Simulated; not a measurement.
PbSe (rock salt, space group No. 225) at seven volumes, PBE (plane waves, PAW), shape and atoms relaxed at each. One row is withheld.

```
V (Å³/atom)  P (GPa)
-----------  -------
27.341             ?
28.242          3.30
29.143          1.51
30.045          0.00
30.946         -1.29
31.847         -2.39
32.749         -3.32
```

Q: Fit the shown pressures and predict the withheld one.

A: P = (3/2)B₀(x^(7/2) − x^(5/2))[1 + (3/4)(B′ − 4)(x − 1)] with x = (V₀/V)^(2/3). Least squares on the six rows gives V₀ = 30.043 Å³/atom, B₀ = 46.5 GPa, B′ = 4.41. At V = 27.341, x = 1.0648 and P = 5.40 GPa. The run itself gave 5.40 GPa.

Space group Fm-3m (rock salt). The PBE relaxation started from a monoclinic, tenorite-type cell and ended in rock salt. The volume moved by -29 % from the start of the relaxation. Scalar-relativistic: spin–orbit coupling is off unless named, which matters more the heavier the elements.

Potentials: the later of the program's two PAW sets.
